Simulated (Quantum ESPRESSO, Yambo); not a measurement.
A free-standing WS$_{2}$ monolayer (symmetry P-6m2, slab cell 16.1 Å high) has a direct PBE gap at K (norm-conserving PBE (Quantum ESPRESSO, 74 Ry, no spin-orbit coupling)). One step of 0.0948 1/Å from K towards Γ, the lowest conduction band rises by 0.1035 eV and the highest valence band falls by 0.0813 eV. Yambo's RPA (24×24×1 mesh) gives an in-plane polarisability α = 6.20 Å.

Question: Estimate the masses and the exciton binding energy from the screened two-dimensional hydrogen model, E_b = 8μ/(1 + √(1 + 32παμ/3))² in atomic units.

Answer: With ΔE = ħ²k²/2m and ħ²/2m0 = 3.810 eV Å²: m_e = 3.810 × 0.0948² / 0.1035 = 0.331 m0, m_h = 0.421 m0, so μ = m_e m_h/(m_e + m_h) = 0.185 m0. α = 11.7 bohr, 32παμ/3 = 72.6, and E_b = 0.0161 Ha = 0.44 eV. One finite step overestimates masses where bands are non-parabolic, and one direction stands for all. Convergence of the RPA response with its 24×24×1 mesh was not tested. Spin-orbit coupling is left out, which matters for elements this heavy: edges can move by tenths of an eV.

Geometry relaxed with PBE+D3(BJ); primitive cell a = b = 3.159 Å, c = 16.100 Å, α = β = 90.00°, γ = 120.00°.
